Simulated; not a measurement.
In2HgTe4:
```cif
data_HgIn2Te4
_chemical_formula_sum 'In2 Hg1 Te4'
_space_group_name_H-M_alt 'P 1'
_space_group_IT_number 1
_cell_length_a 7.60626
_cell_length_b 7.60626
_cell_length_c 7.60626
_cell_angle_alpha 131.629
_cell_angle_beta 131.629
_cell_angle_gamma 70.815
loop_
_space_group_symop_operation_xyz
  'x, y, z'
loop_
_atom_site_label
_atom_site_type_symbol
_atom_site_fract_x
_atom_site_fract_y
_atom_site_fract_z
_atom_site_occupancy
In1 In 0.25000 0.75000 0.50000 1
In2 In 0.50000 0.50000 0.00000 1
Hg1 Hg 0.00000 0.00000 0.00000 1
Te1 Te 0.85852 0.36147 0.94043 1
Te2 Te 0.63853 0.57896 0.49705 1
Te3 Te 0.42104 0.91809 0.05957 1
Te4 Te 0.08191 0.14148 0.50295 1
```

Relaxed with PBEsol.

Question: Give the optical modes at the zone centre with their infrared activity from DFPT, the unnamed program at the PBEsol level (PAW).

Answer: Transverse frequencies, without the LO–TO term; a row sums one degenerate level.

| ω (cm⁻¹) | degeneracy | IR ((D/Å)²/amu) | activity | symmetry |
|---|---|---|---|---|
| 39 | 2 | 0.23 | IR | E |
| 45 | 1 | 0.01 | IR-inactive | B |
| 55 | 2 | 0.00 | IR-inactive | E |
| 73 | 1 | 0.29 | IR | B |
| 94 | 1 | 0.00 | IR-inactive | A |
| 113 | 2 | 4.04 | IR | E |
| 120 | 1 | 0.00 | IR-inactive | A |
| 126 | 1 | 0.00 | IR-inactive | A |
| 127 | 1 | 3.21 | IR | B |
| 140 | 1 | 2.43 | IR | B |
| 155 | 2 | 6.90 | IR | E |
| 163 | 2 | 3.43 | IR | E |
| 174 | 1 | 1.63 | IR | B |

Space group I-4. The workflow started from a Materials Project entry (that database holds measured and hypothetical structures alike); the Crystallography Open Database files this formula in space group No. 82, but the cells were not matched. Whether it is the stable phase at ambient conditions was not checked. Symmetry was held in the PBEsol relaxation; whether a distortion lowers the energy is not shown. Spin–orbit coupling is left out wherever it is not named.

Potentials: the later of the program's two PAW sets.
